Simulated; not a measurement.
Given:

BaF$_{2}$:
Space group Fm-3m (No. 225); a = b = c = 6.195 Å, α = β = γ = 90.00°

```json
[
 {"atom": "Ba", "site": "4a", "symmetry": "m-3m", "x": "0.0000", "y": "0.0000", "z": "0.0000"},
 {"atom": "F", "site": "8c", "symmetry": "-43m", "x": "0.2500", "y": "0.2500", "z": "0.2500"}
]
```
(The calculation used a cell of 3 atoms; values per cell refer to that cell.)

This is the r²SCAN-relaxed structure.

Problem. All from r²SCAN (plane waves, PAW), unless another level is named. Predict the Bader charges.

Solution. Ba +1.72, F -0.86 e.

The r²SCAN relaxation kept the symmetry of its start. Spin–orbit coupling is left out wherever it is not named.

Potentials: the later of the program's two PAW sets.
